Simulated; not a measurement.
A comparison from first-principles data. An acoustic mirror alternates quarter-wave layers of high and low impedance; the larger the ratio, the fewer layers.

The reference row is bcc W. Each row is paired with the reference. Frequency 3.5 GHz, 2 pairs, polycrystalline averages.

Where the numbers come from: density: PBEsol, relaxed cell; longitudinal speed: PBEsol, elastic tensor, Hill average.

Runs started from generated or typed cells of the structure named: hcp Tl; hcp Sc; hcp Mg; hcp Y; hcp Ti; bcc W. Not checked to be the ambient phase: ScGa3 (Cu3Au type); TiPd3 (Cu3Au type); LuN (rock salt). No claim is made that these are known or stable phases: hcp Al; Ge (P6₃/mmc, hP4); MgZn3S4 (Pm, mP8). Over 15 meV/atom above the lowest phase of their formula at hand: hcp Al (35 meV/atom, r²SCAN+D4), Ge (P6₃/mmc, hP4) (16 meV/atom, LDA), hcp Ti (17 meV/atom, r²SCAN). Spin–orbit coupling is left out unless named.

| crystal | density (g/cm³) | v_l (km/s) |
|---|---|---|
| hcp Tl | 11.87 | 1.94 |
| hcp Sc | 3.16 | 5.69 |
| ScGa3 (Cu3Au type) | 6.36 | 4.68 |
| TiPd3 (Cu3Au type) | 10.54 | 5.71 |
| hcp Al | 2.75 | 6.27 |
| Ge (P6₃/mmc, hP4) | 5.29 | 4.96 |
| LuN (rock salt) | 12.08 | 5.67 |
| hcp Mg | 1.79 | 5.98 |
| hcp Y | 4.72 | 4.07 |
| hcp Ti | 4.75 | 5.99 |
| MgZn3S4 (Pm, mP8) | 3.61 | 5.51 |
| bcc W, reference | 19.45 | 5.23 |

Definitions used: Z = ρ v_l; layer = v_l/4f; ratio = larger Z over smaller Z; isolation ≈ 20 × 2 × log₁₀(ratio), up to a constant set by the substrate.

Task: Compute impedance, quarter wave, impedance ratio and isolation for hcp Sc, showing the steps.

Result: 
- Z = 3.16 × 5.69 = 17.98 MRayl
- quarter wave: 5.69 km/s/(4 × 3.5 GHz) = 406 nm
- impedance ratio: larger of 17.98/101.72 and its inverse = 5.657
- isolation: 20 × 2 × log₁₀(5.657) = 30 dB

Task: Rank all rows by impedance ratio, highest first.

Result: The same steps for every row:

```csv
crystal,impedance (MRayl),quarter wave (nm),impedance ratio,isolation (dB)
hcp Tl,23.03,139,4.417,26
hcp Sc,17.98,406,5.657,30
ScGa3 (Cu3Au type),29.76,334,3.418,21
TiPd3 (Cu3Au type),60.18,408,1.690,9
hcp Al,17.24,448,5.900,31
"Ge (P6₃/mmc, hP4)",26.24,354,3.877,24
LuN (rock salt),68.49,405,1.485,7
hcp Mg,10.70,427,9.507,39
hcp Y,19.21,291,5.295,29
hcp Ti,28.45,428,3.575,22
"MgZn3S4 (Pm, mP8)",19.89,394,5.114,28
"bcc W, reference",101.72,374,1.000,0
```

In order of impedance ratio, highest first: hcp Mg (9.507 ± 0.30), hcp Al (5.900 ± 0.19) ≈ hcp Sc (5.657 ± 0.18), hcp Y (5.295 ± 0.17) ≈ MgZn3S4 (Pm, mP8) (5.114 ± 0.16), hcp Tl (4.417 ± 0.14), Ge (P6₃/mmc, hP4) (3.877 ± 0.12), hcp Ti (3.575 ± 0.11), ScGa3 (Cu3Au type) (3.418 ± 0.11), TiPd3 (Cu3Au type) (1.690 ± 0.053), LuN (rock salt) (1.485 ± 0.047). The ± follows from allowances picked for this note (density 1 %, longitudinal speed 3 %), carried to first order and added in quadrature, each row's own inputs moving alone; ≈ joins neighbours closer than their two ± added in quadrature. At the edge of that rule, so that a last digit could turn the call: hcp Ti and ScGa3 (Cu3Au type).

Sputtered films are textured or amorphous and softer than these crystals; shear waves need a mirror of their own. Where several phases of a formula are at hand, those over 0.1 eV/atom above the lowest were not drawn (by r²SCAN where it compared them, else by the largest value; a layered or molecular lowest phase counts only with a dispersion term); other phases could lie lower still. Rows are a sample by related chemistry or structure, familiar materials first, kept where one row at least reaches a ratio of 2.5. Limits of the draw: impedance over 8 MRayl; for moduli and speeds, an anisotropy index under 2.5, no layered crystals; no unfamiliar magnets, and cubic perovskites only if shown or known to be stable. As a rule kept out of such tables: 4f compounds, open-shell compounds run without a Hubbard term, cells found unstable in the tests at hand, cells close to a higher symmetry, and runs set to a pressure or over 12 % in volume from the crystal's fullest run.
